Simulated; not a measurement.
## Property card for Ti₃C₂O₂

Ti₃C₂O₂:
```
CELL_PARAMETERS angstrom
      3.00543     0.00000     0.00000
     -1.50271     2.60278     0.00000
      0.00000     0.00000    10.66487
ATOMIC_POSITIONS crystal
  O  0.00000 0.00000 0.67616
  Ti 0.33333 0.66667 0.76080
  C  0.66667 0.33333 0.88312
  Ti 0.00000 0.00000 0.00000
  C  0.33333 0.66667 0.11688
  Ti 0.66667 0.33333 0.23920
  O  0.00000 0.00000 0.32384
```

Space group P-3m1 (No. 164); conventional cell a = b = 3.005 Å, c = 10.665 Å, α = β = 90.00°, γ = 120.00°.

Method: PBEsol in a plane-wave PAW code. Geometry: relaxed at this level of theory. Other levels are named where they apply.

### Cell and energy

```json
{
 "volume_per_atom": "11.92 Å³",
 "density": "3.97 g/cm³",
 "Formation energy from the elements (no fitted shifts)": "-1.74 eV/atom"
}
```

### Electronic structure

```json
{
  "electronic_character": "metallic (no gap)",
  "Density of states at the Fermi level": "0.15 states/eV per atom (mean over ±0.08 eV)"
}
```

### Magnetism

```json
{
 "magnetic_order": "non-magnetic (starting moments vanished)"
}
```

### Mechanics

```json
{
  "Elastic constants (relaxed ions, GPa)": "C11 = 371, C12 = 99.5, C13 = 0.5, C14 = 0.2, C33 = 3.0, C44 = -1.0",
  "mechanical_stability": "marginal (the smallest eigenvalue of C is near zero)"
}
```

### Phonons

```json
{
  "highest_zone_centre_frequency": "752 cm⁻¹",
  "zone_centre_stability": "no imaginary mode at Γ"
}
```

The start of the workflow was typed in or built on a structure type; neither database checked (COD, Materials Project) lists it. Whether it is the stable phase at ambient conditions was not checked. The cell was relaxed with PBEsol under the symmetry of its start. The workflow began spin-polarised and lost its moments. A crystal of weakly bound layers computed without a dispersion correction: the cell and the soft elastic constants depend strongly on that. The compound may be a true metal, but semilocal functionals without U, or a wrong spin order, can also close a gap. As this level gives no gap, shear constants depend on the k-mesh and smearing (Fermi–Dirac, 0.1 eV here). As this level gives no gap, phonon frequencies hold no LO–TO term and depend on the k-mesh and smearing (Fermi–Dirac, 0.1 eV here). The references are the lowest solids computed at this level, not always the standard phases (solids in place of the gases).

Potentials: the later of the program's two PAW sets.
